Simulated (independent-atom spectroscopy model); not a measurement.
k-ratios are calculated against notional pure-element standards by Monte Carlo with 8000 tracks; absorption is included, secondary fluorescence is not, and H to Be give no line.

Question: At 20 keV and take-off angle 52.5° a compound of density 5.338 g/cm³ gives the k-ratios Sr Lα 0.0969, Yb Lα 0.554, S Kα 0.153. It holds only these elements. What is its simplest formula?

Answer: The composition follows by iterating the matrix correction: SrYb₂S₄, with mass fractions Sr 15.6 %, Yb 61.6 %, S 22.8 %. The matrix corrections, mass fraction over k-ratio, are Sr 1.61, Yb 1.11, S 1.49; the escaping fractions of the generated X-rays are Sr 0.46, Yb 0.96, S 0.51.

Run: 0.68 s of CPU time on 1 thread of Intel(R) Xeon(R) Processor @ 2.60GHz (shared host), peak memory 0.87 GiB. The time includes the standards where they had not yet been cached.
